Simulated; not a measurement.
Ga₃Ni₂:
```cif
data_Ga3Ni2
_chemical_formula_sum 'Ga3 Ni2'
_space_group_name_H-M_alt 'P-3m1'
_space_group_IT_number 164
_space_group_name_Hall '-P 3 2"'
_cell_length_a 4.07700
_cell_length_b 4.07700
_cell_length_c 4.91699
_cell_angle_alpha 90.000
_cell_angle_beta 90.000
_cell_angle_gamma 120.000
loop_
_atom_site_label
_atom_site_type_symbol
_atom_site_symmetry_multiplicity
_atom_site_Wyckoff_symbol
_atom_site_fract_x
_atom_site_fract_y
_atom_site_fract_z
_atom_site_occupancy
Ga1 Ga 2 d 0.66667 0.33333 0.36027 1
Ga2 Ga 1 a 0.00000 0.00000 0.00000 1
Ni1 Ni 2 d 0.33333 0.66667 0.14125 1
```

Relaxed with PBE.

Problem. Tabulate the valence density and the electron localisation function along the shortest Ga–Ga contact (2.73 Å), PBE in a plane-wave PAW code.

Solution. 

```
distance from Ga (Å)  density (e/Å³)   ELF
--------------------  --------------  ----
0.27                           23.06  0.03
0.41                            8.97  0.04
0.55                            3.00  0.11
0.68                            1.17  0.20
0.82                            0.63  0.26
0.95                            0.41  0.28
1.09                            0.31  0.33
1.23                            0.27  0.42
1.36                            0.26  0.46
1.50                            0.27  0.42
1.64                            0.31  0.33
1.77                            0.41  0.28
1.91                            0.63  0.26
2.04                            1.17  0.20
2.18                            3.00  0.11
2.32                            8.97  0.04
2.45                           23.06  0.03
```

The density is the valence pseudo-density with augmentation charge, so density and ELF within about 1 Å of a nucleus are not all-electron values.

The workflow started from a Materials Project entry (that database holds measured and hypothetical structures alike); the Crystallography Open Database files this formula in space group No. 164, but the cells were not matched. Its standing as an ambient phase is unchecked. The PBE relaxation kept the symmetry of its start; of distortions, only those at the zone centre were tested. No spin polarisation was allowed.

Potentials: the later of the program's two PAW sets.
